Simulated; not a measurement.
AgCl:
```yaml
crystal:
  lattice:
    - [0.00000, 2.67707, 2.67707]
    - [2.67707, 0.00000, 2.67707]
    - [2.67707, 2.67707, 0.00000]
  atoms:
    - { symbol: Ag, position: [0.50000, 0.50000, 0.50000] }
    - { symbol: Cl, position: [0.00000, 0.00000, 0.00000] }
```

Cartesian axes are those of the cell as given.

### Question
Give the high-frequency dielectric tensor and the Born effective charge tensors of the independent atoms from DFPT, LDA (plane waves, PAW).

### Answer

ε∞:
```
5.86  0.00  0.00
0.00  5.86  0.00
0.00  0.00  5.86
```
Z* of atom 1 (Ag), rows: field, columns: displacement, in e:
```
1.41  0.00  0.00
0.00  1.41  0.00
0.00  0.00  1.41
```
Z* of atom 2 (Cl), rows: field, columns: displacement, in e:
```
-1.41   0.00   0.00
 0.00  -1.41   0.00
 0.00   0.00  -1.41
```

Space group Fm-3m (rock salt). The LDA relaxation kept the symmetry of its start; phonons on a q-mesh show no instability. The run is not spin-polarised. Spin–orbit coupling is left out wherever it is not named.

Potentials: the later of the program's two PAW sets.
